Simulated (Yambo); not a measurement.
Yambo run on Ca3PN (anti-perovskite, space group Pm-3m, No. 221). The wavefunctions are PBEsol (pw.x of Quantum ESPRESSO, ONCV potentials, without SOC) ones on a 4×4×4 mesh (20 occupied bands); a = 4.7117 Å, b = 4.7117 Å, c = 4.7117 Å, α = 90.00°, β = 90.00°, γ = 90.00°.

Yambo input:

```
rim_cut
HF_and_locXC
RandQpts= 1000000
RandGvec= 1 Ry
EXXRLvcs= 84 Ry
VXCRLvcs= 336 Ry
% QPkrange
 1 | 1 | 20 | 21 |
 3 | 3 | 20 | 21 |
 6 | 6 | 20 | 21 |
 10 | 10 | 20 | 21 |
%
```

k points by index: 1 = Γ, 3 = X, 6 = M, 10 = R.

Table of the .hf output:

```
#    K-point    Band    Eo [eV]    Ehf [eV]    Vxc [eV]    Vnlxc [eV]
#
    1    20    0.000000    -2.452656    -14.13306    -16.58572
    1    21    0.760232    5.367508    -9.886800    -5.279524
    3    20    -0.987907    -4.429107    -15.27349    -18.71468
    3    21    1.882275    6.798824    -10.21898    -5.302426
    6    20    -1.265247    -4.699298    -15.01929    -18.45334
    6    21    2.783396    7.331492    -9.764515    -5.216419
    10    20    -1.727491    -4.347184    -10.30644    -12.92614
    10    21    2.453926    7.543364    -11.99481    -6.905372
```
Exchange alone, without screening.

Geometry of the Materials Project entry, not relaxed at this level.
